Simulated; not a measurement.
# BaPb and its competing phases

These are results of an electronic-structure code, DFT PBE, scalar-relativistic, plane waves, PAW, not measurements. All cells share a 420 eV cutoff and Γ-centred k meshes spaced at most about 0.3 Å⁻¹ (about 0.25 or finer for metals, 2π included). No spin polarisation.

The zero of energy is the elements' standard structures at the same level; no fitted shifts are applied.

Temperature and zero-point effects are left out. These runs have no spin–orbit coupling, which can matter for Pb.

The competitors are the elements and 4 reference phases of this chemical system (from databases or known types: Ba2Pb, Ba3Pb5, BaPb, BaPb3), relaxed at the same level; other known phases may be missing.

The candidate was reached from: TbP type (Fm-3m).

```xyz
2
Lattice="0.0000 3.6185 3.6185 3.6185 0.0000 3.6185 3.6185 3.6185 0.0000" Properties=species:S:1:pos:R:3 pbc="T T T"
Ba    0.0000    0.0000    0.0000
Pb    3.6185    3.6185    3.6185
```

**Question.** Where does it stand against these competitors?

**Answer.** Not the lowest form: another structure of the same formula lies lower. Its formation energy is -0.158 eV/atom. The lowest competing phase at this composition is this:

```csv
phase,space group,source,share of atoms,ΔE_f (eV/atom)
BaPb,Cmcm (No. 63),Materials Project,1.0000,-0.603
```

The candidate lies 0.44 eV/atom above this phase. The candidate matches no cell in the subsets of the Crystallography Open Database and the Materials Project at hand. The margin is far too high for a likely synthesis. It has the rock salt type.
